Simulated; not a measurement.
HfO2:
```yaml
crystal:
  lattice:
    - [5.04570, 0.00000, 0.00000]
    - [0.00000, 9.98148, 0.00000]
    - [0.00000, 0.00000, 5.21790]
  atoms:
    - { symbol: Hf, position: [0.75422, 0.11530, 0.46430] }
    - { symbol: Hf, position: [0.24578, 0.88470, 0.53570] }
    - { symbol: Hf, position: [0.74578, 0.88470, 0.96430] }
    - { symbol: Hf, position: [0.25422, 0.11530, 0.03570] }
    - { symbol: Hf, position: [0.25422, 0.38470, 0.53570] }
    - { symbol: Hf, position: [0.74578, 0.61530, 0.46430] }
    - { symbol: Hf, position: [0.24578, 0.61530, 0.03570] }
    - { symbol: Hf, position: [0.75422, 0.38470, 0.96430] }
    - { symbol: O, position: [0.99747, 0.47678, 0.26159] }
    - { symbol: O, position: [0.00253, 0.52322, 0.73841] }
    - { symbol: O, position: [0.50253, 0.52322, 0.76159] }
    - { symbol: O, position: [0.49747, 0.47678, 0.23841] }
    - { symbol: O, position: [0.49747, 0.02322, 0.73841] }
    - { symbol: O, position: [0.50253, 0.97678, 0.26159] }
    - { symbol: O, position: [0.00253, 0.97678, 0.23841] }
    - { symbol: O, position: [0.99747, 0.02322, 0.76159] }
    - { symbol: O, position: [0.62775, 0.29034, 0.62496] }
    - { symbol: O, position: [0.37225, 0.70966, 0.37504] }
    - { symbol: O, position: [0.87225, 0.70966, 0.12496] }
    - { symbol: O, position: [0.12775, 0.29034, 0.87504] }
    - { symbol: O, position: [0.12775, 0.20966, 0.37504] }
    - { symbol: O, position: [0.87225, 0.79034, 0.62496] }
    - { symbol: O, position: [0.37225, 0.79034, 0.87504] }
    - { symbol: O, position: [0.62775, 0.20966, 0.12496] }
```

Relaxed with PBEsol. Independent-particle spectrum: no excitons, no local fields, no scissors shift; 0.1 eV broadening; ε₁ of the summed bands alone.

Tabulate the dielectric function from DFT-PBEsol with PAW potentials.



```
E (eV)  ε₁ xx  ε₂ xx  ε₁ yy  ε₂ yy  ε₁ zz  ε₂ zz
------  -----  -----  -----  -----  -----  -----
0.0      4.98   0.00   5.27   0.00   5.11   0.00
0.5      4.99   0.00   5.29   0.00   5.13   0.00
1.0      5.04   0.00   5.34   0.00   5.17   0.00
1.5      5.11   0.00   5.43   0.00   5.25   0.00
2.0      5.23   0.00   5.56   0.00   5.38   0.00
2.5      5.39   0.00   5.75   0.00   5.55   0.00
3.0      5.62   0.00   6.03   0.00   5.79   0.00
3.5      5.94   0.00   6.42   0.00   6.13   0.00
4.0      6.43   0.00   7.05   0.00   6.65   0.00
4.5      7.35   0.03   8.39   0.48   7.60   0.05
5.0      9.36   1.13   9.30   1.21   9.59   0.85
5.5      7.88   3.06   9.80   5.78  10.04   5.88
6.0      8.50   4.86   6.77   6.24   7.97   4.00
6.5      6.85   6.43   7.01   6.24   6.40   7.63
7.0      5.08   5.48   5.50   8.38   5.74   6.55
7.5      4.71   6.31   3.21   7.47   3.24   6.74
8.0      4.82   5.85   2.86   7.35   3.72   5.10
8.5      3.75   6.22   2.14   6.04   5.35   5.98
9.0      4.12   7.81   2.12   6.51   2.89   8.87
9.5      1.37   8.20   0.51   7.38   0.83   6.78
10.0     0.56   7.91   0.27   6.12   0.91   7.16
10.5    -0.75   7.44  -0.84   5.95  -1.01   6.05
11.0    -2.55   5.51  -1.38   4.90  -1.80   5.06
11.5    -2.82   4.56  -1.30   4.19  -1.68   3.98
12.0    -2.66   2.66  -2.01   3.13  -1.77   3.25
```

From ε at 6.3 eV (xx: 7.57 + 5.74i), find n, k, the normal reflectivity and the absorption coefficient.

n = 2.92, k = 0.982, R = 28 %, α = 2kE/ħc = 630000 cm⁻¹.

With all bands, ε∞ without local fields is 5.26 (xx), 5.53 (yy), 5.38 (zz). DFPT, with local fields, gives 5.03 (xx), 5.29 (yy), 5.17 (zz).

Space group Pbca. The workflow started from a Materials Project entry (that database holds measured and hypothetical structures alike); the Crystallography Open Database files this formula in space group No. 61, but the cells were not matched. It is not the phase usual at ambient conditions (space group No. 14, 29). The cell was relaxed with PBEsol under the symmetry of its start; its stability against distortions is not shown here. No spin polarisation was allowed. Spin–orbit coupling is left out wherever it is not named.

Potentials: the later of the program's two PAW sets.
